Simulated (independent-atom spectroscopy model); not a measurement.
## X-ray reflectivity of Hf / Sn / ZnO / SrTiO₃

Model calculation of the specular X-ray reflectivity by Parratt recursion with Névot-Croce roughness and Henke factors; no beam divergence or background; θ is the grazing angle of incidence, not 2θ. Photon energy 8047.8 eV; layers from the top.

```csv
layer,density (g/cm³),thickness (nm),roughness of its top (nm)
Hf,13.29,2.66,0.2
Sn,6.73,13.1,0.73
ZnO,4.97,41.9,0.87
SrTiO₃,5.12,substrate,0.2
```

(θ (°), log₁₀ R): (0.070, -0.01), (0.090, -0.02), (0.110, -0.02), (0.130, -0.03), (0.150, -0.03), (0.170, -0.04), (0.190, -0.04), (0.210, -0.05), (0.230, -0.06), (0.250, -0.07), (0.270, -0.08), (0.290, -0.10), (0.310, -0.14), (0.330, -0.19), (0.350, -0.26), (0.370, -0.37), (0.390, -0.49), (0.410, -0.67), (0.430, -0.81), (0.450, -0.90), (0.470, -0.98), (0.490, -0.98), (0.510, -1.01), (0.530, -1.06), (0.550, -1.10), (0.570, -1.16), (0.590, -1.26), (0.610, -1.34), (0.630, -1.41), (0.650, -1.50), (0.670, -1.56), (0.690, -1.58), (0.710, -1.62), (0.730, -1.66), (0.750, -1.67), (0.770, -1.69), (0.790, -1.75), (0.810, -1.80), (0.830, -1.84), (0.850, -1.92), (0.870, -2.00), (0.890, -2.05), (0.910, -2.10), (0.930, -2.18), (0.950, -2.22), (0.970, -2.24), (0.990, -2.27), (1.010, -2.32), (1.030, -2.34), (1.050, -2.36)

The reflectivity stays below one half from 0.37° on. Away from its ends the grid shows no minima deeper than 0.02 in log₁₀ R, and log₁₀ R is -2.4 at 1.05°. Above the critical angle this step would barely resolve the fastest fringes.
